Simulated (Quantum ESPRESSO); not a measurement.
# Planted mistakes on one cell of PSiO3F3

Calculated results; nothing here was measured. They come from pw.x of Quantum ESPRESSO 7.5, a plane-wave density functional program, with PseudoDojo standard norm-conserving files (v0.5 for PBE, v0.4.1 for LDA and PBEsol). The cells are made up: elements, strain and atom displacements were drawn at random, and nothing was relaxed. There is no spin polarisation, spin-orbit coupling or dispersion term.

The cell has 9 sites of a quartz lattice. Sites 1 to 3 hold P Si empty; sites 4 to 9 hold O O F F O F. Cell vectors in Å: (4.929, 0.000, 0.000); (-2.465, 4.269, 0.000); (0.000, 0.000, 5.410). Settings: PBE, cutoff 1143 eV, 5 x 5 x 4 k mesh shifted by half a step, Fermi-Dirac smearing of 0.025 eV.

The intended run has a self-consistency threshold of 1e-07 eV, a smearing term of 0.000 eV, a pressure of -0.25 GPa and 11 iterations. Each further run changes one thing: all lengths scaled by 1.0157; atoms of sites 6 and 8 exchanged; cutoff 597 eV; files of PBEsol; one electron removed; smearing 0.87 eV; threshold 0.2 eV. A coarse mesh keeps the shift, and a charged cell sits in a uniform background.

| run | change of free energy (eV) | smearing term -TS (eV) | change of P (GPa) | largest change of a force component (eV/Å) | iterations |
| --- | --- | --- | --- | --- | --- |
| A | 11.982 | 0.000 | -2.59 | 0.279 | 11 |
| B | 0.018 | 0.000 | 1.38 | 0.162 | 4 |
| C | -0.254 | -1.110 | 1.99 | 0.693 | 10 |
| D | 0.101 | 0.000 | -5.30 | 1.108 | 12 |
| E | 5.089 | 0.000 | 5.32 | 7.262 | 14 |
| F | 12.554 | 0.000 | -69.21 | 0.225 | 11 |
| G | -0.047 | -0.029 | -11.55 | 3.962 | 14 |

A rerun of the intended cell at 1437 eV and k mesh 7 x 7 x 6 moved values by no more than 0.003 eV in the cell's energy, 0.03 GPa in stress and 0.003 eV/Å in force.

Question: which change belongs to which run?

## Worked reading

Run B has the fewest iterations, as a run stopped early does. Run C has the largest smearing term, as wide smearing gives. Run F has a higher energy and the largest fall in pressure, as too small a basis gives. Run D changes the volume by a factor of 1.0478; minus its pressure change over the logarithm of that factor, 114 GPa, is a rough bulk modulus with clamped atoms. Energies from files of another functional, or of a charged cell, have another zero and say nothing on stability; the pressure of a charged cell rests on the program's zero of potential too.

## Key

```
run                            change
  A                   files of PBEsol
  B                  threshold 0.2 eV
  C                  smearing 0.87 eV
  D      all lengths scaled by 1.0157
  E  atoms of sites 6 and 8 exchanged
  F                     cutoff 597 eV
  G              one electron removed
```